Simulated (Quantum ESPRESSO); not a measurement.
```
CELL_PARAMETERS angstrom
      2.50508     0.00000     0.00000
     -1.25254     2.16946     0.00000
      0.00000     0.00000    13.00000
ATOMIC_POSITIONS crystal
  B  0.00000 0.00000 0.00000
  N  0.33333 0.66667 0.00000
```

The layer was cut from Materials Project entry mp-685145 and relaxed with PBEsol in a cell 13.0 Å high, with the Coulomb interaction truncated along z.

### Question
What does PBEsol (pw.x of Quantum ESPRESSO, ONCV potentials, no spin-orbit coupling) give for the electronic structure near the Fermi level?

### Answer
The PBEsol gap is direct, 4.65 eV at K. The valence-band maximum lies 5.90 eV below the vacuum level.
